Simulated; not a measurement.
How far is this Si3Bi2Te3 from the hull?

All numbers below come from DFT PBE, scalar-relativistic, plane waves, PAW. All cells share a 420 eV cutoff and Γ-centred k meshes spaced about 0.3 Å⁻¹ or finer (0.25 for metals, 2π included). No spin polarisation.

Energies over the elements count from the elements' standard structures at the same level, with no fitted energy shifts.

Temperature and zero-point effects are left out. No dispersion correction is applied, so the spacing and binding between layers, chains or molecules are poorly described (Si3Bi2Te3 P-3m1, Bi2Te3 R-3m). These runs have no spin–orbit coupling, which can matter for Bi and Te. The reference form of Te is held partly by dispersion forces, which this level lacks.

The competitors are the elements and 8 reference phases of this chemical system (from databases or known types: Bi2Te, Bi2Te3, Bi4Te3, Bi8Te9, BiTe, BiTe3, SiTe, SiTe2), relaxed at the same level; other known phases may be missing.

The candidate was reached from: a cell proposed by chemical analogy.

Space group P-3m1 (No. 164). a = 4.100 Å, b = 4.100 Å, c = 32.008 Å, α = 90.00°, β = 90.00°, γ = 120.00°
```csv
atom,site,symmetry,x,y,z
Si,2d,3m.,0.3333,0.6667,0.0111
Si,2d,3m.,0.3333,0.6667,0.0853
Si,2c,3m.,0.0000,0.0000,0.1067
Bi,2c,3m.,0.0000,0.0000,0.3946
Bi,2d,3m.,0.3333,0.6667,0.2546
Te,2d,3m.,0.3333,0.6667,0.4547
Te,2d,3m.,0.6667,0.3333,0.3210
Te,2c,3m.,0.0000,0.0000,0.1894
```

Q: Into what would it decompose?

A: Its formation energy is 0.015 eV/atom. The lowest competing mixture at this composition is this:

| phase | space group | source | share of atoms | ΔE_f (eV/atom) |
| --- | --- | --- | --- | --- |
| Si | - | element | 0.3750 | -0.0007 |
| Bi2Te3 | R-3m (No. 166) | COD | 0.6250 | -0.241 |

The lowest database cell of Si (-0.0007) lies slightly below the reference, hence the non-zero entry.

The mixture lies at -0.151 eV/atom, and the candidate lies 166 meV/atom above it. The candidate matches no cell in the subsets of the Crystallography Open Database and the Materials Project at hand. It is metastable at best. Phonons aren't part of this comparison. It holds Si–Si nets (shortest 2.38 Å).
